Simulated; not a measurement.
With the unnamed program at the PBEsol level (PAW), GeMo2N in the hexagonal phase (P6_3/mmc; Ge on 2d, Mo on 4f, N on 2a) relaxes to a = 3.176 Å, c = 12.001 Å. N has 6 nearest neighbours from 2.10 Å (octahedral). Against the elements it lies at -208 meV/atom, with no fitted shifts.

Electronic character: metallic (no gap). The magnetic state found is non-magnetic (starting moments vanished).

The relaxed-ion elastic constants in GPa are C11 = 203, C12 = 271, C13 = 186, C33 = 318, C44 = 84.4.

The start of the workflow was typed in or built on a structure type; neither database checked (COD, Materials Project) lists it. Its standing as an ambient phase is unchecked. The PBEsol relaxation kept the symmetry of its start. At this level the phase is mechanically unstable. The workflow began spin-polarised and lost its moments. As this level gives no gap, shear constants depend on the k-mesh and smearing (Fermi–Dirac, 0.1 eV here). The references are the lowest solids computed at this level, not always the standard phases (solids in place of the gases). Spin–orbit coupling is left out wherever it is not named.

Potentials: the earlier of the program's two PAW sets. The files were generated under PBE; for other functionals the program regenerates the frozen cores, and for LDA and PBEsol the local potential too.
